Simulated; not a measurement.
A starting guess for InSb:

```
CELL_PARAMETERS angstrom
      4.45507     0.00000     0.00000
     -2.22753     3.85820     0.00000
      0.00000     0.00000     6.20927
ATOMIC_POSITIONS crystal
  In 0.00000 0.00000 0.00000
  In 0.00000 0.00000 0.50000
  Sb 0.33333 0.66667 0.25000
  Sb 0.66667 0.33333 0.75000
```

Question: What pressure does DFT-PBE with PAW potentials find here?

Answer: 7.5 GPa.

Question: Cell and atoms are relaxed under the start's symmetry. What changes?

Answer: The volume grows by 9.9 % and the energy changes by -127 meV/atom; space group P6_3/mmc. Structure at the end of this first relaxation, on a coarse k-mesh:
```
CELL_PARAMETERS angstrom
      4.25658     0.00000     0.00000
     -2.12829     3.68631     0.00000
      0.00000     0.00000     7.47811
ATOMIC_POSITIONS crystal
  In 0.00000 0.00000 0.00000
  In 0.00000 0.00000 0.50000
  Sb 0.33333 0.66667 0.25000
  Sb 0.66667 0.33333 0.75000
```

The start of the workflow was typed in or built on a structure type; neither database checked (COD, Materials Project) lists it. It is not the phase usual at ambient conditions (space group No. 216). Symmetry was held in the PBE relaxation; whether a distortion lowers the energy is not shown. Scalar-relativistic: spin–orbit coupling is off unless named, which matters more the heavier the elements.

Potentials: the earlier of the program's two PAW sets.
